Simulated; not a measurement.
ScAu:
```cif
data_AuSc
_chemical_formula_sum 'Sc1 Au1'
_space_group_name_H-M_alt 'Pm-3m'
_space_group_IT_number 221
_space_group_name_Hall '-P 4 2 3'
_cell_length_a 3.32141
_cell_length_b 3.32141
_cell_length_c 3.32141
_cell_angle_alpha 90.000
_cell_angle_beta 90.000
_cell_angle_gamma 90.000
loop_
_atom_site_label
_atom_site_type_symbol
_atom_site_symmetry_multiplicity
_atom_site_Wyckoff_symbol
_atom_site_fract_x
_atom_site_fract_y
_atom_site_fract_z
_atom_site_occupancy
Sc1 Sc 1 b 0.50000 0.50000 0.50000 1
Au1 Au 1 a 0.00000 0.00000 0.00000 1
```

Relaxed with LDA.

Task: Which orbitals make up the states near the Fermi level in LDA in a plane-wave PAW code?

Result: Within 0.5 eV of the Fermi level: Sc 3d 70 %, Au 5d 7 %, Sc 4s 5 %, outside the projected shells 15 %. Projections are on Löwdin-orthogonalised atomic valence shells; empty p or d shells of many metals are not among them.

Task: Tabulate the density of states.

Result: States/eV per cell of 2 atoms, in 0.25 eV bins, energy from the Fermi level.

```
E (eV)  total  Au 5d  Sc 3d  Au 6s
------  -----  -----  -----  -----
-7.85    0.15   0.00   0.00   0.07
-7.60    0.19   0.00   0.00   0.09
-7.35    0.25   0.01   0.00   0.12
-7.10    0.31   0.02   0.01   0.15
-6.85    0.41   0.05   0.01   0.19
-6.60    0.61   0.13   0.03   0.27
-6.35    1.68   0.75   0.17   0.55
-6.10    2.99   2.01   0.33   0.47
-5.85    4.47   3.69   0.33   0.20
-5.60    4.70   4.15   0.31   0.10
-5.35    5.62   5.02   0.37   0.10
-5.10    6.22   5.64   0.41   0.09
-4.85    6.29   5.77   0.29   0.15
-4.60    4.88   4.42   0.22   0.16
-4.35    2.23   1.88   0.12   0.13
-4.10    1.32   0.98   0.10   0.13
-3.85    1.26   0.92   0.10   0.13
-3.60    0.92   0.55   0.10   0.14
-3.35    0.68   0.28   0.11   0.17
-3.10    0.81   0.33   0.14   0.23
-2.85    0.97   0.40   0.21   0.30
-2.60    0.59   0.20   0.17   0.18
-2.35    0.47   0.14   0.16   0.12
-2.10    0.29   0.06   0.10   0.05
-1.85    0.30   0.05   0.10   0.04
-1.60    0.44   0.06   0.19   0.04
-1.35    0.88   0.07   0.49   0.04
-1.10    1.04   0.09   0.57   0.04
-0.85    1.14   0.10   0.61   0.04
-0.60    1.27   0.12   0.67   0.04
-0.35    1.28   0.12   0.71   0.04
-0.10    1.35   0.11   0.88   0.04
0.15     1.78   0.12   1.32   0.03
0.40     2.67   0.18   2.13   0.04
0.65     3.17   0.24   2.64   0.03
0.90     1.97   0.08   1.71   0.05
1.15     2.54   0.09   2.28   0.02
1.40     2.29   0.09   2.06   0.02
1.65     2.47   0.08   2.23   0.02
1.90     1.69   0.07   1.48   0.03
2.15     1.51   0.07   1.28   0.04
2.40     2.04   0.11   1.76   0.04
2.65     5.22   0.27   4.73   0.06
2.90     2.29   0.13   1.95   0.05
3.15     0.86   0.03   0.66   0.04
3.40     0.71   0.02   0.48   0.06
3.65     1.99   0.02   1.17   0.12
3.90     1.58   0.02   0.77   0.17
4.15     1.11   0.02   0.46   0.13
4.40     0.96   0.01   0.33   0.11
4.65     0.95   0.01   0.27   0.15
```

The workflow started from a Materials Project entry (that database holds measured and hypothetical structures alike); the Crystallography Open Database files this formula in space group No. 221, but the cells were not matched. Its standing as an ambient phase is unchecked. The cell was relaxed with LDA under the symmetry of its start; of distortions, only those at the zone centre were tested. No spin polarisation was allowed. Spin–orbit coupling is left out wherever it is not named.

Potentials: the later of the program's two PAW sets.
